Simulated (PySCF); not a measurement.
# C2H4BN3 (SMILES NB1N=CC=N1): properties at several levels of theory

**Molecular properties.** Highest occupied level: -10.94 eV (HF/def2-TZVP, PySCF) [1]. Highest occupied level: -5.99 eV (PBE/def2-TZVP, PySCF) [1]. Highest occupied level: -6.34 eV (r2SCAN/def2-TZVP, PySCF) [1]. Orbital gap: 12.28 eV (HF/def2-TZVP, PySCF) [1]. Orbital gap: 2.53 eV (PBE/def2-TZVP, PySCF) [1]. Orbital gap: 2.98 eV (r2SCAN/def2-TZVP, PySCF) [1].

[1] gas phase, geometry B3LYP-D3(BJ)/def2-SVP.

Read each number with its level of theory.
